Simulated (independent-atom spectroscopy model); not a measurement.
**ErCuNi: ion backscattering**

Material: ErCuNi, density 10.085 g/cm³ (from a DFT-relaxed cell). Simulated ion backscattering from a thin film (Rutherford cross sections with L'Ecuyer screening, mean atomic weights, no energy loss or resonances); ideal resolution, and atoms about as light as the ion give no peak.

Input settings:

```yaml
task: "rbs"
elements: ["Er", "Cu", "Ni"]
counts: [1, 1, 1]
density: 10.085   # g/cm^3
ion: "H"
ion_energy: 0.3   # MeV
scattering_angle: 170   # deg
```

Conditions: 0.3 MeV ¹H ions, scattering angle 170°.

```
energy (keV)  assignment  relative intensity  kinematic factor  cross section (b/sr)
       280.2          Ni                17.5            0.9341                  11.3
       281.7          Cu                18.8            0.9390                  12.1
       292.9          Er               100.0            0.9764                  64.5
```

Q: How do the shares of the listed intensity compare with the atomic fractions?

A: Er: 73.4 % of the intensity, 33.3 % of the atoms; Cu: 13.8 % of the intensity, 33.3 % of the atoms; Ni: 12.8 % of the intensity, 33.3 % of the atoms. The Rutherford cross section grows roughly as Z².
